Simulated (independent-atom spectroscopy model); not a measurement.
**X-ray reflectivity of WSe₂ / Si**

Calculated: specular X-ray reflectivity by Parratt recursion with Névot-Croce roughness and Henke factors; no beam divergence or background; θ is the grazing angle of incidence, not 2θ. Photon energy 8047.8 eV; layers from the top.

| layer | density (g/cm³) | thickness (nm) | roughness of its top (nm) |
| --- | --- | --- | --- |
| WSe₂ | 8.15 | 1.66 | 0.15 |
| Si | 2.33 | substrate | 0.55 |

```
θ (°)  log₁₀ R
  0.1    -0.02
 0.15    -0.03
  0.2    -0.06
 0.25    -0.65
  0.3    -1.03
 0.35    -1.26
  0.4    -1.44
 0.45    -1.59
  0.5    -1.72
 0.55    -1.84
  0.6    -1.94
 0.65    -2.04
  0.7    -2.14
 0.75    -2.23
  0.8    -2.31
 0.85    -2.39
  0.9    -2.48
 0.95    -2.56
    1    -2.63
 1.05    -2.71
  1.1    -2.79
 1.15    -2.87
  1.2    -2.94
 1.25    -3.02
  1.3    -3.10
 1.35    -3.17
  1.4    -3.25
 1.45    -3.33
  1.5    -3.40
 1.55    -3.48
  1.6    -3.56
 1.65    -3.64
  1.7    -3.72
 1.75    -3.79
  1.8    -3.87
 1.85    -3.95
  1.9    -4.02
 1.95    -4.10
    2    -4.17
 2.05    -4.24
  2.1    -4.31
 2.15    -4.37
  2.2    -4.43
 2.25    -4.49
  2.3    -4.55
 2.35    -4.60
  2.4    -4.64
 2.45    -4.69
  2.5    -4.73
 2.55    -4.77
  2.6    -4.80
 2.65    -4.84
  2.7    -4.87
 2.75    -4.90
  2.8    -4.93
 2.85    -4.96
  2.9    -4.99
 2.95    -5.02
    3    -5.05
 3.05    -5.08
```

The reflectivity stays below one half from 0.25° on. Away from its ends the grid shows no minima deeper than 0.02 in log₁₀ R, and log₁₀ R is -5.1 at 3.05°.
